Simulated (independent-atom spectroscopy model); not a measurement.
**Microprobe k-ratios of Zr₃Al₂**

Material: Zr₃Al₂, density 5.319 g/cm³ (from a DFT-relaxed cell). k-ratios are calculated against notional pure-element standards by Monte Carlo with 8000 tracks; absorption is included, secondary fluorescence is not, and H to Be give no line.

Input settings:

```yaml
task: "epma"
elements: ["Zr", "Al"]
counts: [3, 2]
density: 5.319   # g/cm^3
beam_energy: 25.0   # keV
take_off_angle: 40   # deg
```

Beam 25 keV at normal incidence, take-off angle 40°.

| line | mass share (%) | k-ratio | k / mass fraction | escaping fraction | mean depth (nm) |
| --- | --- | --- | --- | --- | --- |
| Zr Lα | 83.5 | 0.725 | 0.87 | 0.57 | 780 |
| Al Kα | 16.5 | 0.111 | 0.67 | 0.45 | 800 |

Run: 1.4 s of CPU time on 1 thread of Intel(R) Xeon(R) Processor @ 2.60GHz (shared host), peak memory 0.87 GiB. The time includes the standards where they had not yet been cached.
